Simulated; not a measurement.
AlN:
Space group F-43m (No. 216); a = 4.3771 Å, b = 4.3771 Å, c = 4.3771 Å, α = 90.00°, β = 90.00°, γ = 90.00°

```tsv
atom	site	symmetry	x	y	z
Al	4a	-43m	0.0000	0.0000	0.0000
N	4d	-43m	0.7500	0.7500	0.7500
```
(The calculation used a cell of 2 atoms; values per cell refer to that cell.)

Relaxed with PBEsol.

### Question
Give the optical modes at the zone centre with their infrared activity from DFPT, PBEsol (plane waves, PAW).

### Answer
Transverse frequencies, without the LO–TO term; a row sums one degenerate level.

| ω (cm⁻¹) | degeneracy | IR ((D/Å)²/amu) | activity | symmetry |
|---|---|---|---|---|
| 649 | 3 | 48.67 | IR | T2 |

### Question
How high does the top mode go among those that the LO–TO term moves?

### Answer
882 cm⁻¹ for q along x.

Symmetry was held in the PBEsol relaxation; phonons on a q-mesh show no instability.

Potentials: the earlier of the program's two PAW sets. The files were generated under PBE; for other functionals the program regenerates the frozen cores, and for LDA and PBEsol the local potential too.
